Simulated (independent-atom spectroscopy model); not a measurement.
Simulated microprobe data: single-scattering Monte Carlo (8000 tracks, Dirac elastic cross sections, Joy-Luo stopping), k-ratios against notional pure-element standards, absorption on the way out, no fluorescence or Coster-Kronig feeding. H to Be give no line.

Problem. At 20 keV and take-off angle 40° a compound of density 4.951 g/cm³ gives the k-ratios Ba Lα 0.465, Ni Kα 0.228, S Kα 0.198. It holds only these elements. What is its simplest formula?

Solution. The composition follows by iterating the matrix correction: BaNiS₂, with mass fractions Ba 52.8 %, Ni 22.6 %, S 24.7 %. The matrix corrections, mass fraction over k-ratio, are Ba 1.14, Ni 0.99, S 1.25; the escaping fractions of the generated X-rays are Ba 0.88, Ni 0.92, S 0.62.

Run: 1.0 s of CPU time on 1 thread of Intel(R) Xeon(R) Processor @ 2.60GHz (shared host), peak memory 0.87 GiB. The time includes the standards where they had not yet been cached.
